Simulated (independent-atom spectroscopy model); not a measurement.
X-ray reflectivity of Pd / ZnSe / InSb / GaN

Simulated: specular X-ray reflectivity by Parratt recursion with Névot-Croce roughness and Henke factors; no beam divergence or background; θ is the grazing angle of incidence, not 2θ. Photon energy 8047.8 eV; layers from the top.

```csv
layer,density (g/cm³),thickness (nm),roughness of its top (nm)
Pd,11.46,8.91,0.69
ZnSe,4.88,26.2,0.68
InSb,5.71,6.64,0.55
GaN,6.15,substrate,0.15
```

(θ (°), log₁₀ R): (0.070, -0.01), (0.090, -0.02), (0.110, -0.02), (0.130, -0.02), (0.150, -0.03), (0.170, -0.03), (0.190, -0.04), (0.210, -0.04), (0.230, -0.05), (0.250, -0.05), (0.270, -0.06), (0.290, -0.07), (0.310, -0.10), (0.330, -0.10), (0.350, -0.13), (0.370, -0.15), (0.390, -0.19), (0.410, -0.22), (0.430, -0.26), (0.450, -0.32), (0.470, -0.41), (0.490, -0.50), (0.510, -0.59), (0.530, -0.70), (0.550, -0.87), (0.570, -1.10), (0.590, -1.33), (0.610, -1.49), (0.630, -1.71), (0.650, -2.12), (0.670, -2.61), (0.690, -2.40), (0.710, -2.19), (0.730, -2.16), (0.750, -2.17), (0.770, -2.09), (0.790, -1.98), (0.810, -1.94), (0.830, -1.97), (0.850, -2.04), (0.870, -2.10), (0.890, -2.15), (0.910, -2.21), (0.930, -2.32), (0.950, -2.44), (0.970, -2.56), (0.990, -2.69), (1.010, -2.89), (1.030, -3.18), (1.050, -3.49), (1.070, -3.57), (1.090, -3.58), (1.110, -3.74), (1.130, -3.91), (1.150, -3.61), (1.170, -3.31), (1.190, -3.18), (1.210, -3.21), (1.230, -3.31), (1.250, -3.33)

The reflectivity stays below one half from 0.45° on. Away from its ends the grid shows 2 minima deeper than 0.02 in log₁₀ R, and log₁₀ R is -3.3 at 1.25°.
